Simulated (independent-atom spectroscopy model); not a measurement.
Neutron scattering length density of Zr₃AlN

Material: Zr₃AlN, density 5.971 g/cm³ (from a DFT-relaxed cell). Computed from tabulated neutron scattering lengths and cross sections; absorption goes as the wavelength, and magnetic scattering is left out.

Wavelength 4.75 Å.

```
Scattering length density                                : 3.92 × 10⁻⁶ Å⁻²
Critical q                                               : 0.0140 Å⁻¹
Absorption coefficient                                   : 0.0811 cm⁻¹
Incoherent coefficient                                   : 0.00649 cm⁻¹
N × coherent cross section (no crystal structure)        : 0.364 cm⁻¹
1/e length, absorption and incoherent                    : 114 mm
X-ray scattering length density at Cu Kα (rₑNΣf₁, Henke) : 45.0 × 10⁻⁶ Å⁻²
```
